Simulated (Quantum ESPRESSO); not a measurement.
**Quadrupole interaction in Li3BN2 (changed cell)**

```
Li3BN2
1.0
    4.66177     0.00000     0.00000
    0.00000     4.66177     0.00000
    0.00000     0.00000     5.06480
Li B N
6 2 4
Direct
  0.50000   0.00000   0.25000
  0.50000   0.00000   0.75000
  0.00000   0.50000   0.25000
  0.00000   0.50000   0.75000
  0.50000   0.50000   0.00000
  0.00000   0.00000   0.50000
  0.50000   0.50000   0.50000
  0.00000   0.00000   0.00000
  0.79591   0.79591   0.00000
  0.20409   0.20409   0.00000
  0.70409   0.29591   0.50000
  0.29591   0.70409   0.50000
```
The cell was made here from a computed Materials Project entry: strained by -2 % along the unique axis and by +1 % across it, atoms relaxed (PBE without dispersion, pw.x of a modified build of Quantum ESPRESSO, symmetry kept). The parent is Li3BN2 in P4₂/mnm; whether this form has been observed was not checked. Stability against distortions was not tested.

Computed: field gradients by a PBE PAW density (pw.x of Quantum ESPRESSO, JTH datasets) with the all-electron reconstruction of Petrilli and co-workers, 25 Ha, k-mesh 5×5×5 through Γ.

```
site                     site symmetry  Vzz (a.u.)   η_Q       ∣C_Q∣ (MHz)
-----------------------  -------------  ----------  ----  ----------------
Li1 (atoms 1, 2, 3, 4)              -4  under 0.02     –  under 0.19 (⁷Li)
Li2 (atoms 5, 6)                   mmm      -0.063  0.21        0.59 (⁷Li)
B (atoms 7, 8)                     mmm      -0.458  0.05        4.37 (¹¹B)
N (atoms 9, 10, 11, 12)            m2m       0.107  0.90        0.51 (¹⁴N)
```

Quadrupole moments taken as inputs (sizes, barn, from the tables of PySCF and pymatgen): ⁷Li 0.0401, ¹¹B 0.0406, ¹⁴N 0.0204.

Convention: |Vzz| is the largest principal value, η_Q = (Vxx − Vyy)/Vzz, |C_Q| = |eQVzz/h|. Cores are frozen. Against all-electron runs on small test molecules, this scheme's |Vzz| missed by +6 % on Li, +19 % on B, under 1 % on N. Where η passes 0.9 the sign of Vzz means little. The structure is static (0 K, no zero-point motion).
